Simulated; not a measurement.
# Does relaxation matter for the field gradients of CsPbBr3 with a Cs vacancy?

Start: a supercell of CsPbBr3 (cubic perovskite type, Pm-3m) built from a COD entry, with all atoms left at the host's positions.

```cif
data_Cs3Pb4Br12
_symmetry_space_group_name_H-M 'Im-3m'
_symmetry_Int_Tables_number 229
_cell_length_a 11.7400
_cell_length_b 11.7400
_cell_length_c 11.7400
_cell_angle_alpha 90.000
_cell_angle_beta 90.000
_cell_angle_gamma 90.000
loop_
_atom_site_label
_atom_site_type_symbol
_atom_site_symmetry_multiplicity
_atom_site_Wyckoff_symbol
_atom_site_fract_x
_atom_site_fract_y
_atom_site_fract_z
Cs Cs 6 b 0.0000 0.0000 0.5000
Pb Pb 8 c 0.2500 0.2500 0.2500
Br Br 24 h 0.0000 0.2500 0.2500
```

One atom of each set is listed; the run and its k-mesh use a cell of 19 atoms with edges of 10.17, 10.17, 10.17 Å.

The numbers come from a DFT calculation (PBE, plane waves and PAW, scalar-relativistic, 420 eV cutoff, Γ-centred 2×2×2 k-points, Fermi–Dirac smearing 0.01 eV, cell charge -1).

The largest force at the start is 0.13 eV/Å. Relaxing the ions at fixed cell moves them by 0.169 Å at most (atom 8, Br) and 0.134 Å rms. End positions:

Cs (0.0000, 0.0000, 0.5000)
Pb (0.2500, 0.2500, 0.2500)
Br (0.0000, 0.2602, 0.2602)

```csv
site,moved (Å),first shell before,first shell after,V_zz before (10²¹ V/m²),η before
Cs,0.000,12 Br at 4.15 Å,12 Br at 3.98–4.15 Å,-0.29,0.00
Pb,0.000,6 Br at 2.93–2.94 Å,6 Br at 2.94 Å,0.42,0.00
Br,0.169,"2 Pb at 2.94 Å, angle 180°","2 Pb at 2.94 Å, angle 173°",20.6,0.19
```

**Question.** What are V_zz and η after the relaxation?

**Answer.** 

| site | V_zz after | η after | change of V_zz |
| --- | --- | --- | --- |
| Cs | 1.63 | 0.00 | +1.92 |
| Pb | 4.71 | 0.00 | +4.29 |
| Br | 20.5 | 0.09 | -0.16 |

The largest change of V_zz is on Pb, from 0.42 to 4.71. Small gradients that grow severalfold: Cs (-0.29 to 1.63). In per cent, |V_zz| changes by -1 on Br (all sites that start above 0.5). V_zz changes sign on Cs (same axis).

The defect repeats with the cell of 19 atoms, so it feels its images: sites between two images don't show the values beside a lone defect, and zeros or small values of η there can come from the images' arrangement. Br carries a gradient in the pure host already, so the values there aren't the defect's effect alone. This high-symmetry form of CsPbBr3 is unstable when cold, to tilts of the octahedra. The symmetry of the cell holds that distortion back, wholly or in part, and it would change the field gradients, the more the larger the distortion. A uniform background compensates the cell's charge. Spin–orbit coupling is left out, which by the program's warning shifts gradients at and beside heavy atoms such as Pb by some per cent, and by up to a factor of two.
Before: The neighbours have not yet relaxed around the defect (largest force 0.13 eV/Å), so a real crystal will differ.

Timing: of two timed runs behind this (inputs of 19 atoms), the shorter needed 30 s of wall time and the longer 55 s, on one thread of Arm Neoverse V1. Launch command: `dft run input.yaml --threads 1 --pin off --max-ram 2560MiB --backend cpu --events-out ev --progress --plain --runs-dir out`. The machines were shared, so the times are rough. The program was a development build.
